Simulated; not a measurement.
ScPd (CsCl type, space group No. 221) at seven volumes, DFT-PBE with PAW potentials, scaled uniformly. One row is withheld.

| V (Å³/atom) | P (GPa) |
|---|---|
| 16.588 | ? |
| 17.135 | 7.90 |
| 17.682 | 3.63 |
| 18.229 | 0.00 |
| 18.775 | -3.08 |
| 19.322 | -5.70 |
| 19.869 | -7.92 |

### Question
Fit the shown pressures and predict the withheld one.

### Answer
P = (3/2)B₀(x^(7/2) − x^(5/2))[1 + (3/4)(B′ − 4)(x − 1)] with x = (V₀/V)^(2/3). Least squares on the six rows gives V₀ = 18.229 Å³/atom, B₀ = 111 GPa, B′ = 4.44. At V = 16.588, x = 1.0649 and P = 12.92 GPa. The run itself gave 12.92 GPa.

Space group Pm-3m (CsCl type). The workflow started from an entry of the Crystallography Open Database (COD). Its standing as an ambient phase is unchecked. The PBE relaxation kept the symmetry of its start; its stability against distortions is not shown here. The run is not spin-polarised.

Potentials: the later of the program's two PAW sets.
